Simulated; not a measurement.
Input:

Input:
```yaml
crystal:
  lattice:
    - [3.1432605429, 0.0, 0.0]
    - [-1.5716302714, 2.7221434808, 0.0]
    - [0.0, 0.0, 5.0922976804]
  atoms:
    - { symbol: Zr, position: [0.3333333333, 0.6666666667, 0.75] }
    - { symbol: Zr, position: [0.6666666667, 0.3333333333, 0.25] }
kpoints:
  mp_grid: { grid: [15, 15, 8] }
  band_path:
    path:
      - [[0.0, 0.0, 0.0], [0.5, 0.0, 0.0], [0.3333333333, 0.3333333333, 0.0], [0.0, 0.0, 0.0], [0.0, 0.0, 0.5], [0.5, 0.0, 0.5], [0.3333333333, 0.3333333333, 0.5], [0.0, 0.0, 0.5]]  # Γ-M-K-Γ-A-L-H-A
      - [[0.5, 0.0, 0.5], [0.5, 0.0, 0.0]]  # L-M
      - [[0.3333333333, 0.3333333333, 0.5], [0.3333333333, 0.3333333333, 0.0]]  # H-K
    npoints: 12
basis: { xc_grid: 2 }
hamiltonian:
  xc: lda
  pseudopotentials: { paw: { folder: ./paw }, kind: paw }
scf:
  n_extra_bands: 8
  convergence: { dr2_threshold: 0.0000000001 }
  occupations: { method: gaussian, width: 0.1 }
checkpoint: { write: metal.run }
output:
  forces: true
  stress: true
  eigenvalues: true
  cutoff_correction: 700 eV
  dos:
    e_range: [-15.0, 12.0]
    de: 0.05
    nscf_kmesh: { grid: [23, 23, 12] }
    projected: { site_lists: { cell: [Zr] } }
```

Output (shortened):

```
Pseudopotential: Zr, paw, valence charge 12
Functional definition: SPW92
Crystal: 2 atoms, lattice volume = 43.572 Å³
Basis set: ecut = 420 eV, 845 PW (Γ), exchange–correlation on 48×48×72 points (8 copies of the dense FFT grid, shifted against one another)
Bands: 20, of which v1, the nominal top of the filled ones, is band 12 counted from 1 (11 counted from 0)
Symmetry: 24 space group operations
Space group: P63/mmc (ITA 194), of the structure as read, at distance tolerance 3.5e-5 Å
k-points: 135 of 1800
SCF iter   1: F=—  HF=-8155.142449 eV  |F-HF|=—  |Δ(HF+E_count)|=         —  Δρ=2.85e-2  dr2=4.29e-1  ethr=3.10e-3  ⟨swp⟩=5.2  Hψ=11309  notcnv=0  defer=3
preconditioner: auto → Kerker (q_TF=auto, 2.470 Å⁻¹)
SCF iter   2: F=—  HF=-8155.032778 eV  |F-HF|=—  |Δ(HF+E_count)|=   1.10e-1  Δρ=1.75e-2  dr2=1.58e-1  ethr=1.79e-3  ⟨swp⟩=2.0  Hψ=4490  notcnv=0  defer=280
SCF iter   3: F=—  HF=-8154.974890 eV  |F-HF|=—  |Δ(HF+E_count)|=   5.79e-2  Δρ=1.71e-3  dr2=7.72e-4  ethr=6.58e-4  ⟨swp⟩=3.0  Hψ=4783  notcnv=0  defer=280
SCF iter   4: F=—  HF=-8154.974851 eV  |F-HF|=—  |Δ(HF+E_count)|=   3.93e-5  Δρ=2.65e-4  dr2=1.55e-5  ethr=3.22e-6  ⟨swp⟩=2.1  Hψ=4023  notcnv=0  defer=280
SCF iter   5: F=—  HF=-8154.974853 eV  |F-HF|=—  |Δ(HF+E_count)|=   2.47e-6  Δρ=3.09e-5  dr2=2.45e-7  ethr=6.44e-8  ⟨swp⟩=1.0  Hψ=2446  notcnv=0  defer=280
SCF iter   6: F=—  HF=-8154.974853 eV  |F-HF|=—  |Δ(HF+E_count)|=   4.91e-7  Δρ=5.47e-6  dr2=1.04e-8  ethr=1.02e-9  ⟨swp⟩=2.3  Hψ=3953  notcnv=0  defer=280
SCF iter   7: F=—  HF=-8154.974853 eV  |F-HF|=—  |Δ(HF+E_count)|=  3.64e-12  Δρ=1.03e-6  dr2=4.57e-10  ethr=4.35e-11  ⟨swp⟩=1.2  Hψ=2577  notcnv=0  defer=280
SCF iter   8: F=-8154.974853 eV  HF=-8154.974853 eV  |F-HF|=0.00e0  |Δ(HF+E_count)|=  7.28e-11  Δρ=1.72e-7  dr2=9.84e-12  ethr=1.00e-12  ⟨swp⟩=8.9  Hψ=10892  notcnv=0
SCF 1 converged in 8 iterations: F = -8154.974853 eV  dr2 = 9.84e-12
NSCF: frozen V_eff on 111 k-points
NSCF: frozen V_eff on 392 k-points
SCF converged after 8 iterations
Free energy (F): -8154.974853 eV
Harris-Foulkes:  -8154.974853 eV  (|F-HF|=0.00e0)
Internal energy: -8154.964217 eV  (E = F + TS)
E sigma→0 (E₀):  -8154.969535 eV
Entropy (-TS):   -0.010636 eV (-5.318 meV/atom)
Estimated correction to a cutoff of 700 eV: -0.000504 eV
Fermi energy:    14.820294 eV
--- Per-component energies (eV) ---
  E_band       = -171.199497
  E_kinetic    = 635.115958
  E_local      = -1155.096222  (includes V_loc(G=0)·N_el)
  E_nonlocal   = 159.213880
  E_hartree    = 375.099504
  E_xc         = -307.804880
  E_vxc        = -365.857516  (∫ρ·V_xc dr)
  E_paw        = -5717.995546  (= ΣΔE_a)
  E_vpaw       = -194.774610  (= ΣTr[D̂ρ^β])
  E_aug_tail   = -0.000048  (compensation charges beyond the density's cutoff)
  E_ewald      = -2144.237663
  E_core_change = 0.740800  (= ΣΔE_core)
  E_smearing   = -0.010636  (= −TS)
  E_closure    =  0.000000  (closes the sum)
  Σ components = -8154.974853   (vs F -8154.974853, Δ=0.00e0)
  [band-id]    e_kinetic+e_local+e_nonlocal+2·e_hartree+e_vxc+e_vpaw+e_augmentation_tail = -171.199550   (vs E_band -171.199497, Δ=-5.22e-5)
--- Forces (eV/Å), atoms counted from 1 ---
  atom   1  Zr     0.00000000     0.00000000     0.00000000
  atom   2  Zr     0.00000000     0.00000000     0.00000000
  max |Σ_I F_I| component: 3.70e-17 eV/Å
--- Stress (GPa, compression-positive) ---
       -0.000696       0.000000       0.000000
        0.000000      -0.000696       0.000000
        0.000000       0.000000       0.000606
  P = ⅓ Tr σ = -0.0003 GPa (-0.003 kbar)
--- Band table (eV; the first three rows and the last of 135) ---
  k-point 0: bands = ["-33.7532", "-33.5593", "-12.4477", "-11.3687", "-11.3687", "-11.2303", "-11.2086", "-11.2086", "9.0545", "11.5848", "15.6671", "15.6786", "15.6786", "16.1862", "16.3938", "16.3938", "17.1576", "17.1576", "19.5666", "19.5666"]
  k-point 1: bands = ["-33.7460", "-33.5669", "-12.4046", "-11.3627", "-11.3627", "-11.2805", "-11.2148", "-11.2148", "9.1930", "11.5857", "15.5654", "15.6158", "15.6158", "15.9202", "16.2962", "16.2962", "17.3572", "17.3572", "19.6024", "19.6024"]
  k-point 2: bands = ["-33.7253", "-33.5882", "-12.2808", "-11.4215", "-11.3455", "-11.3455", "-11.2323", "-11.2323", "9.5874", "11.5391", "15.2998", "15.3437", "15.5230", "15.5230", "16.0635", "16.0635", "17.8422", "17.8422", "19.6156", "19.6156"]
  k-point 134: bands = ["-33.5204", "-33.5204", "-12.1735", "-12.1735", "-11.9163", "-11.9163", "-11.4291", "-11.4291", "13.2259", "13.2259", "13.4818", "13.4818", "14.8788", "14.8788", "16.8808", "16.8808", "19.5821", "19.5821", "23.5371", "23.5371"]
```

Cost: about 40 core-seconds (a rough figure) on shared cores.

Space group P6_3/mmc (hcp (Mg type)). The LDA relaxation kept the symmetry of its start. The run is not spin-polarised. Spin–orbit coupling is left out wherever it is not named.

Potentials: the earlier of the program's two PAW sets. The files were generated under PBE; for other functionals the program regenerates the frozen cores, and for LDA and PBEsol the local potential too.

The program is a plane-wave DFT code.
